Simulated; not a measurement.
PbS:
```
CELL_PARAMETERS angstrom
      2.11221     1.21949     3.44954
     -2.11221     1.21949     3.44954
      0.00000    -2.43898     3.44954
ATOMIC_POSITIONS crystal
  Pb 0.24966 0.24966 0.24966
  S  0.75034 0.75034 0.75034
```

Relaxed with r²SCAN. Special points in fractions of this cell's reciprocal vectors: Γ (0.000, 0.000, 0.000); T (0.500, 0.500, 0.500); H2 (0.750, 0.250, 0.500); H0 (0.500, -0.250, 0.250); L (0.500, 0.000, 0.000); S0 (0.375, -0.375, 0.000); S2 (0.625, 0.000, 0.375); F (0.500, 0.000, 0.500).

### Question
List the band energies nearest the valence-band maximum at these points for r²SCAN in a plane-wave PAW code.

### Answer
In eV from the valence-band maximum; about four levels below and three above (degenerate sets whole), none deeper than 8.9 eV; points with the same levels are listed once.

| k | below | above |
|---|---|---|
| Γ | -6.12 -2.21 -2.21 -2.21 | 5.51 5.51 5.51 |
| T | -1.82 -1.82 0.00 | 0.69 2.24 2.24 |
| H2 | -8.05 -4.42 -4.42 -1.05 | 2.49 5.01 5.01 |
| L | -1.83 -1.83 0.00 | 0.69 2.24 2.24 |
| S0 | -8.08 -4.77 -2.96 -2.47 | 3.63 4.41 5.40 |
| F | -7.30 -5.19 -3.46 -3.46 | 4.24 5.94 6.02 6.02 |

Space group R3m (nearly rock salt). The cell lies within 0.08 Å of space group Fm-3m (rock salt), so the lower symmetry may be a remainder of the relaxation. Symmetry was held in the r²SCAN relaxation. Spin–orbit coupling is left out wherever it is not named.

Potentials: the later of the program's two PAW sets.
